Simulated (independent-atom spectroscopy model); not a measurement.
Simulated ion backscattering from a thin film (Rutherford cross sections with L'Ecuyer screening, mean atomic weights, no energy loss or resonances); ideal resolution, and atoms about as light as the ion give no peak. Conditions: 2 MeV ⁴He ions, scattering angle 165°.

**Question.** Which composition gives this spectrum?

| energy (keV) | relative intensity |
| --- | --- |
| 1725 | 100.0 |
| 1757 | 61.4 |
| 1815 | 76.9 |

In this model the signal per atom, relative to the largest, is 0.487 for the peak at 1725, 0.599 for the peak at 1757, 1.00 for the peak at 1815.

A. Dy₂Sb₃Pd₁₆
B. Dy₅SbPd₂
C. DySbPd
D. Dy₃Sb₄Pd₈

**Answer.** D. Assignments: 1725 Pd, 1757 Sb, 1815 Dy. Intensity over signal per atom gives Pd 100.0/0.487 ≈ 210, Sb 61.4/0.599 ≈ 100, Dy 76.9/1.00 ≈ 77, in the ratio 8 : 4 : 3.
